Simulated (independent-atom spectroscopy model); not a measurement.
## Angle-resolved photoemission from 1.9 nm Co on SiO₂

Simulated: angle-resolved photoelectron peak ratio of a uniform film on a substrate, with effective attenuation lengths from TPP-2M inelastic mean free paths (nominal band gaps) corrected for elastic scattering by the single-scattering albedo, Dirac-Hartree-Slater cross sections, magic-angle geometry in the dipole approximation. Angles are from the surface normal. Film Co (8.88 g/cm³) on SiO₂ (2.2 g/cm³), photon energy 1486.7 eV, peaks Co 2p3/2 (film) and O 1s (substrate).

Attenuation lengths: 0.898 nm for the film peak in the film, 1.16 nm for the substrate peak in the film and 2.59 nm in the substrate.

The ratio is R = R∞·[1 − exp(−d/(L_f cos θ))]/exp(−d/(L_s cos θ)), with L_f and L_s the first two lengths and R∞ = 2.998 the ratio of the bulk signals, which holds the third.

| emission angle (°) | film/substrate ratio |
| --- | --- |
| 0 | 13.6 |
| 10 | 14.0 |
| 20 | 15.4 |
| 30 | 18.3 |
| 40 | 24.0 |
| 45 | 29.1 |
| 50 | 37.2 |
| 55 | 51.3 |
